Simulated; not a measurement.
# How far is this Co₂W from the hull?

Level of theory: DFT PBE, scalar-relativistic, plane waves, PAW. All cells share a 420 eV cutoff and Γ-centred k meshes spaced at most about 0.3 Å⁻¹ (about 0.25 or finer for metals, 2π included). Spin is collinear in cells that carry moments; the others ran without spin or lost their moments.

Formation energies are uncorrected and refer to the elements' standard structures at the same level.

Temperature and zero-point effects are left out. These runs have no spin–orbit coupling, which can matter for W. Another magnetic order may lie lower.

The competitors are the elements and 2 reference phases of this chemical system (from databases or known types: Co3W, CoW), relaxed at the same level; some compounds that the Crystallography Open Database lists (Co7W6) aren't among them, so the margin is a lower bound.

The candidate was reached from: Co and W ordered on hcp sites.

```cif
data_structure
_symmetry_space_group_name_H-M 'P-62m'
_symmetry_Int_Tables_number 189
_cell_length_a 4.5602
_cell_length_b 4.5602
_cell_length_c 4.1247
_cell_angle_alpha 90.000
_cell_angle_beta 90.000
_cell_angle_gamma 120.000
_cell_volume 74.28
loop_
_atom_site_label
_atom_site_type_symbol
_atom_site_symmetry_multiplicity
_atom_site_Wyckoff_symbol
_atom_site_fract_x
_atom_site_fract_y
_atom_site_fract_z
_atom_site_occupancy
Co1 Co 1 a 0.00000 0.00000 0.00000 1
Co2 Co 3 g 0.00000 0.32933 0.50000 1
W1 W 2 c 0.66667 0.33333 0.00000 1
```

Problem. Into what would it decompose?

Solution. Its formation energy is 0.147 eV/atom. The lowest competing mixture at this composition is this:

```csv
phase,space group,source,share of atoms,ΔE_f (eV/atom)
W,-,element,0.1111,0.000
Co3W,P6_3/mmc (No. 194),COD,0.8889,-0.090
```

The mixture lies at -0.080 eV/atom, and the candidate lies at least 0.23 eV/atom above it. The candidate matches no cell in the subsets of the Crystallography Open Database and the Materials Project at hand. The margin is far too high for a likely synthesis.
